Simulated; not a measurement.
SnSe (rock salt, Fm-3m), the unnamed program at the PBE level (PAW), all energies at zero smearing, with the estimated change up to a 700 eV cutoff added, with one set of potentials and settings (totals compare only within such a set). Cell of 2 atoms (1 Sn, 1 Se): -11494.159 eV.

```tsv
element	reference phase	E (eV/atom)
Sn	Fd-3m, 2 atoms in the cell	-6024.2128
Se	P3_121, 3 atoms in the cell	-5469.0798
```

Formation energy per atom, worked out: (-11494.159 − 1×(-6024.2128) − 1×(-5469.0798))/2 = -0.433 eV/atom (-42 kJ per mol of atoms), at 0 K, without zero-point energy or fitted corrections.

The first step of the workflow began from a Materials Project structure, measured or hypothetical; the Crystallography Open Database files this formula in space group No. 225, but the cells were not matched. It is not the phase usual at ambient conditions (space group No. 62). The PBE relaxation kept the symmetry of its start; phonons on a q-mesh show weakly imaginary modes. The references are the lowest solids computed at this level, not always the standard phases. Scalar-relativistic: spin–orbit coupling is off unless named, which matters more the heavier the elements.

Potentials: the later of the program's two PAW sets.
